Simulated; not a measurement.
Starting cell, Mg$_{2}$Si (antifluorite type, space group Fm-3m):

```yaml
crystal:
  lattice:
    - [0.00000, 3.16984, 3.16984]
    - [3.16984, 0.00000, 3.16984]
    - [3.16984, 3.16984, 0.00000]
  atoms:
    - { symbol: Si, position: [0.00000, 0.00000, 0.00000] }
    - { symbol: Mg, position: [0.25000, 0.25000, 0.25000] }
    - { symbol: Mg, position: [0.75000, 0.75000, 0.75000] }
```

In this cell atom 1 (Si, nearest neighbour Mg at 2.745 Å; its periodic images, 4.5 Å or more away, move with it) is moved by s along Cartesian [110], unit vector (0.707, 0.707, 0.000); all other atoms and the cell stay fixed.

Calculation: r2SCAN (plane waves to 500 eV, PAW, scalar-relativistic). k mesh 7×7×7 (Γ-centred), Fermi-Dirac smearing 0.05 eV. The energy includes the smearing's −TS. Mg2Si was relaxed with its symmetry unable to fall. The PAW data are the program's earlier set. ΔE is measured from the undisplaced structure.

Question: Predict the ΔE (meV/cell) at s (Å) = -0.440, -0.330, -0.110, 0.110, 0.220, 0.440.

Answer: 
```
s (Å)   ΔE (meV/cell)
------  -------------
-0.440            573
-0.330            307
-0.110             32
0.110              32
0.220             132
0.440             573
```

(For displaced atoms, the force is minus the slope of the energy, and its curvature is a force constant, which sets phonon frequencies.)
